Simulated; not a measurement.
TaC:
```yaml
crystal:
  lattice:
    - [0.00000, 2.21975, 2.21975]
    - [2.21975, 0.00000, 2.21975]
    - [2.21975, 2.21975, 0.00000]
  atoms:
    - { symbol: Ta, position: [0.00000, 0.00000, 0.00000] }
    - { symbol: C, position: [0.50000, 0.50000, 0.50000] }
```

Relaxed with PBEsol. Special points in fractions of this cell's reciprocal vectors: Γ (0.000, 0.000, 0.000); X (0.500, 0.000, 0.500); U (0.625, 0.250, 0.625); K (0.375, 0.375, 0.750); L (0.500, 0.500, 0.500); W (0.500, 0.250, 0.750).

Task: List the band energies nearest the Fermi level at these points for plane-wave PAW PBEsol.

Result: In eV from the Fermi level; about four levels below and three above (degenerate sets whole), none deeper than 8.9 eV; … stands for higher levels left out; points with the same levels are listed once.

```tsv
k	below	above
Γ	-1.33 -1.33 -1.33 -0.43 -0.43 -0.43	…
X	-4.59 -4.56 -1.70 -1.70	2.71 4.23 4.23
U	-5.91 -4.86 -3.81 -0.59	3.25 4.11 6.44
L	-8.78 -5.49 -5.49	2.82 2.82 3.81
W	-5.29 -4.98 -4.98	1.68 1.68 4.24
```

Space group Fm-3m (rock salt). The PBEsol relaxation kept the symmetry of its start. The run is not spin-polarised. Spin–orbit coupling is left out wherever it is not named.

Potentials: the earlier of the program's two PAW sets. The files were generated under PBE; for other functionals the program regenerates the frozen cores, and for LDA and PBEsol the local potential too.
